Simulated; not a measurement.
A trial form of MnInCu4

Computed with an electronic-structure code, DFT PBE, scalar-relativistic, plane waves, PAW. Cutoff 420 eV, Gaussian smearing, Γ-centred meshes. Cell and atoms relax first on a coarse mesh and then on a finer one. In between, the cell is made exact in the group found at 0.06 Å. In metals the finer mesh still leaves noise of several meV/atom or more. The steps can't lower the symmetry of their start. Collinear spin, starting moments Mn 4.0 μB.

Recipe of this trial structure of MnInCu4: random cell by space group and Wyckoff sites (P4/m, No. 83). The dimensions are guesses.

```yaml
crystal:
  lattice:
    - [5.03381, 0.00000, 0.00000]
    - [0.00000, 5.03381, 0.00000]
    - [0.00000, 0.00000, 3.93578]
  atoms:
    - { symbol: Mn, position: [0.50000, 0.50000, 0.00000] }
    - { symbol: In, position: [0.00000, 0.00000, 0.50000] }
    - { symbol: Cu, position: [0.25982, 0.34810, 0.50000] }
    - { symbol: Cu, position: [0.74018, 0.65190, 0.50000] }
    - { symbol: Cu, position: [0.65190, 0.25982, 0.50000] }
    - { symbol: Cu, position: [0.34810, 0.74018, 0.50000] }
```

Formation energies are uncorrected and refer to the elements' standard structures at the same level.

Task: What does it relax into?

Result: The symmetry stays P4/m (No. 83). The volume per atom grows by 3.7 %, from 16.6 to 17.2 Å³. The shortest distance goes from 2.02 Å (Cu–Cu) to 2.39 Å (Cu–Cu). The ratio c/a of the conventional cell changes by a factor of 0.61. The energy falls by about 1.0 eV/atom (the start's value is from the coarse mesh). Conventional cell: a = 6.011 Å, c = 2.863 Å. Around Mn lie 8 Cu at 2.47 Å and 2 Mn at 2.86 Å; around In lie 4 Cu at 2.69 Å and 2 In at 2.86 Å; around Cu lie 1 Cu at 2.39 Å, 2 Mn at 2.47 Å, 1 In at 2.69 Å and 4 Cu at 2.85–2.86 Å.

```cif
data_structure
_symmetry_space_group_name_H-M 'P4/m'
_symmetry_Int_Tables_number 83
_cell_length_a 6.0108
_cell_length_b 6.0108
_cell_length_c 2.8631
_cell_angle_alpha 90.000
_cell_angle_beta 90.000
_cell_angle_gamma 90.000
_cell_volume 103.44
loop_
_atom_site_label
_atom_site_type_symbol
_atom_site_symmetry_multiplicity
_atom_site_Wyckoff_symbol
_atom_site_fract_x
_atom_site_fract_y
_atom_site_fract_z
_atom_site_occupancy
Mn1 Mn 1 c 0.50000 0.50000 0.00000 1
In1 In 1 b 0.00000 0.00000 0.50000 1
Cu1 Cu 4 k 0.17729 0.41073 0.50000 1
```

Task: How does it come out in energy, and is it a metal?

Result:

| Item | Value |
| --- | --- |
| Energy over the elements | +0.50 eV/atom |
| Gap on the 6×6×14 mesh of the 6-atom cell | 0 eV (a metal) |
| Net moment per atom | 0.65 μB |
| Moment by site | Mn 3.4 μB |

A positive value: parting into the elements would lower its energy.

The last run used collinear spin and Gaussian smearing of 0.10 eV. The magnetic state reached may not be the lowest. A structure relaxed within its symmetry needn't be a true minimum. Site moments count only spheres around the atoms; the net moment includes the space between them.

Wall-clock times with 6 atoms in the input, where recorded: PBE single point, 3.9 s; PBE cell relaxation (3 runs), 16 to 90 s each. They ran on 4 threads of Intel Xeon 6975P-C (Granite Rapids). Launch command: `dft run input.yaml --threads 4 --pin off --max-ram 8192MiB --backend cpu --events-out ev --progress --plain --runs-dir out`. This isn't a like-for-like benchmark. The hosts were shared, so the times are rough. The program was a development build.
